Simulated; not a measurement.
The relaxed structure here is a generated cell of Ge2W: the first start was made by a random draw of sites in a space group, and the end was not matched to a known phase here, so it may be hypothetical.

The end point of a relaxation of Ge2W. Space group P6/mmm (No. 191). These are r2SCAN (plane waves to 500 eV, PAW, scalar-relativistic) values and carry that method's errors.

```cif
data_Ge6W3
_chemical_formula_sum 'Ge6 W3'
_space_group_name_H-M_alt 'P6/mmm'
_space_group_IT_number 191
_space_group_name_Hall '-P 6 2'
_cell_length_a 5.13192
_cell_length_b 5.13192
_cell_length_c 10.13438
_cell_angle_alpha 90.000
_cell_angle_beta 90.000
_cell_angle_gamma 120.000
loop_
_atom_site_label
_atom_site_type_symbol
_atom_site_symmetry_multiplicity
_atom_site_Wyckoff_symbol
_atom_site_fract_x
_atom_site_fract_y
_atom_site_fract_z
_atom_site_occupancy
Ge1 Ge 2 c 0.33333 0.66667 0.00000 1
Ge2 Ge 2 e 0.00000 0.00000 0.25349 1
Ge3 Ge 1 a 0.00000 0.00000 0.00000 1
Ge4 Ge 1 b 0.00000 0.00000 0.50000 1
W1 W 3 g 0.50000 0.50000 0.50000 1
```

- Volume per atom: 25.68 Å³
- Density: 7.09 g/cm³
- Band gap: no gap (metallic)
- Density of states at the Fermi level: about 0.70 states/eV/atom (0.05 eV Fermi–Dirac broadening, 11×11×5 k-mesh)
- Shortest distances: Ge–Ge 2.50 Å; Ge–W 2.57 Å; W–W 2.57 Å
- k-mesh: 11×11×5

Band energies at high-symmetry points (eV from the Fermi level; labels of this space group; no spin-orbit coupling), from −5 eV up to 2.9 eV:

```
point                                                                                                                                         energies
-----  -----------------------------------------------------------------------------------------------------------------------------------------------
Γ      -4.56 -4.44 -4.44 -3.82 -2.78 -2.78 -2.69 -2.69 -1.96 -1.96 -1.90 -1.90 -1.46 -0.52 0.89 0.89 1.25 1.25 1.51 2.18 2.18 2.23 2.23 2.44 2.55 2.70
M           -4.76 -4.62 -4.21 -4.12 -2.81 -2.67 -2.57 -1.86 -1.49 -1.46 -0.98 -0.82 -0.14 -0.13 0.02 0.34 0.92 0.95 1.18 1.23 1.35 1.82 2.24 2.51 2.57
K         -4.77 -2.88 -2.88 -2.79 -2.52 -2.52 -1.65 -1.65 -1.53 -1.53 -0.74 -0.63 -0.63 -0.09 -0.02 -0.02 0.93 1.02 1.02 2.21 2.21 2.22 2.22 2.53 2.76
A      -4.44 -4.44 -3.82 -2.93 -2.93 -2.89 -2.38 -2.38 -2.14 -2.14 -1.90 -1.90 -1.39 -1.30 0.76 0.87 0.87 1.37 1.37 2.07 2.09 2.09 2.18 2.18 2.45 2.70
L          -4.56 -4.21 -4.21 -3.00 -2.82 -2.38 -2.19 -1.76 -1.74 -1.71 -1.36 -0.98 -0.51 -0.27 -0.06 0.18 0.34 1.09 1.19 1.77 1.86 1.90 1.91 2.03 2.51
H         -2.89 -2.89 -2.84 -2.79 -2.36 -2.36 -1.96 -1.96 -1.39 -1.39 -1.36 -0.52 -0.46 -0.46 -0.06 -0.06 1.02 1.02 1.26 1.48 1.59 1.59 2.53 2.61 2.61
```

The run was done without spin polarisation, so magnetic states were not tested.

The run could not lose the symmetry of its start: the end is stationary, and may be a saddle point rather than a minimum.
